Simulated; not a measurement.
## Relaxing SiOs in the wurtzite type

First guess:

```xyz
4
Lattice="4.0567 0.0000 0.0000 -2.0284 3.5132 0.0000 0.0000 0.0000 6.6125" Properties=species:S:1:pos:R:3 pbc="T T T"
Os    0.0000    2.3421    0.0000
Os    2.0284    1.1711    3.3062
Si    0.0000    2.3421    2.4863
Si    2.0284    1.1711    5.7925
```

Level of theory: DFT, PBE, PAW with the program's default frozen-core files, scalar-relativistic.

Cell and atoms relax within the symmetry of the start on a 12×12×6 k mesh with 0.05 eV Fermi–Dirac smearing.

The start is built from a prototype, known or not as a phase of this compound; the cutoff is 420 eV.

No spin–orbit coupling, which matters for the heavy atoms here.

Task: What is the pressure of the first guess?

Result: -17.09 GPa.

Task: What does it relax to?

Result: a = 4.094 Å, b = 4.094 Å, c = 4.848 Å, α = 90.00°, β = 90.00°, γ = 120.00° (conventional cell), 17.59 Å³ per atom:
Space group P6_3/mmc (No. 194). a = 4.094 Å, b = 4.094 Å, c = 4.848 Å, α = 90.00°, β = 90.00°, γ = 120.00°
```json
{"atom": "Os", "site": "2d", "symmetry": "-6m2", "x": "0.3333", "y": "0.6667", "z": "0.7500"}
{"atom": "Si", "site": "2c", "symmetry": "-6m2", "x": "0.3333", "y": "0.6667", "z": "0.2500"}
```

Task: How much energy does the relaxation release?

Result: 512 meV/atom.

Timing: the run behind this (4 atoms in its input) took 2.9 min of wall time on one thread of Arm Neoverse V1. The command was `dft run input.yaml --threads 1 --pin off --max-ram 3072MiB --backend cpu --events-out ev --progress --plain --runs-dir out`. The host was shared, so the time is rough. The program was a development build.
